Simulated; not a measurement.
## TePt3 and its competing phases

Level of theory: DFT PBE, scalar-relativistic, plane waves, PAW. Settings: cutoff 420 eV, Γ-centred meshes spaced at most about 0.3 Å⁻¹, and about 0.25 Å⁻¹ or finer for metals (2π included), Gaussian smearing. No spin polarisation.

Energies over the elements count from the elements' standard structures at the same level, with no fitted energy shifts.

Temperature and zero-point effects are left out. Weakly bound directions are ill-defined at this level, which has no dispersion term (TePt R-3m). These runs have no spin–orbit coupling, which can matter for Pt and Te. The reference form of Te is held partly by dispersion forces, which this level lacks.

The competitors are the elements and 4 reference phases of this chemical system (from databases or known types: Te2Pt, Te3Pt2, Te4Pt3, TePt), relaxed at the same level; other known phases may be missing.

The candidate was reached from: Sb3Au type (Im-3m).

```cif
data_structure
_symmetry_space_group_name_H-M 'Im-3m'
_symmetry_Int_Tables_number 229
_cell_length_a 5.3609
_cell_length_b 5.3609
_cell_length_c 5.3609
_cell_angle_alpha 90.000
_cell_angle_beta 90.000
_cell_angle_gamma 90.000
_cell_volume 154.07
loop_
_atom_site_label
_atom_site_type_symbol
_atom_site_symmetry_multiplicity
_atom_site_Wyckoff_symbol
_atom_site_fract_x
_atom_site_fract_y
_atom_site_fract_z
_atom_site_occupancy
Te1 Te 2 a 0.00000 0.00000 0.00000 1
Pt1 Pt 6 b 0.50000 0.00000 0.00000 1
```

The lowest competing mixture at this composition:

```
phase     space group             source  share of atoms  ΔE_f (eV/atom)
   Pt               -            element          0.5000           0.000
 TePt  R-3m (No. 166)  Materials Project          0.5000          -0.334
```

Problem. What are the hull's energy here, the candidate's formation energy and its margin?

Solution. The hull lies at -0.167 eV/atom, the weighted sum of the last column. The candidate has -0.021 eV/atom, which is 146 meV/atom above it. The candidate matches no cell in the subsets of the Crystallography Open Database and the Materials Project at hand. It is metastable at best. Whether it is a true minimum wasn't tested by phonons.
